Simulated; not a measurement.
### Question
TiH2 in space group I4/mmm (No. 139; H on 4d, Ti on 2a) is relaxed with PBE (plane waves, PAW). What lattice parameters of the conventional cell result?

### Answer
a = 3.205 Å, c = 4.199 Å.

### Question
Is it a metal or does it have a gap at this level?

### Answer
No gap at this level.

The workflow started from an entry of the Crystallography Open Database (COD), which files this formula under 2 space groups. Whether it is the stable phase at ambient conditions was not checked. Symmetry was held in the PBE relaxation; its stability against distortions is not shown here. No spin polarisation was allowed.

Potentials: the later of the program's two PAW sets.
